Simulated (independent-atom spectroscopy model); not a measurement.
Model calculation of the angle-resolved photoelectron peak ratio of a uniform film on a substrate, with effective attenuation lengths from TPP-2M inelastic mean free paths (nominal band gaps) corrected for elastic scattering by the single-scattering albedo, Dirac-Hartree-Slater cross sections, magic-angle geometry in the dipole approximation. Angles are from the surface normal. Film CdTe (5.17 g/cm³) on Al₂O₃ (3.95 g/cm³), photon energy 1253.6 eV, peaks Te 3d5/2 (film) and O 1s (substrate).

Attenuation lengths: 1.28 nm for the film peak in the film, 1.34 nm for the substrate peak in the film and 1.62 nm in the substrate.

**Question.** The model is R = R∞·[1 − exp(−d/(L_f cos θ))]/exp(−d/(L_s cos θ)), with L_f and L_s the lengths of the film and substrate peaks in the film, and R∞ = 0.8954 the ratio of the two bulk signals. How thick is the film?

| emission angle (°) | film/substrate ratio |
| --- | --- |
| 0 | 0.411 |
| 10 | 0.419 |
| 20 | 0.443 |
| 30 | 0.489 |
| 40 | 0.568 |
| 45 | 0.629 |
| 50 | 0.711 |
| 55 | 0.826 |

**Answer.** d = 0.49 nm. At normal emission 1 − exp(−d/L_f) = 0.318 and exp(−d/L_s) = 0.693, which gives R ≈ 0.411.
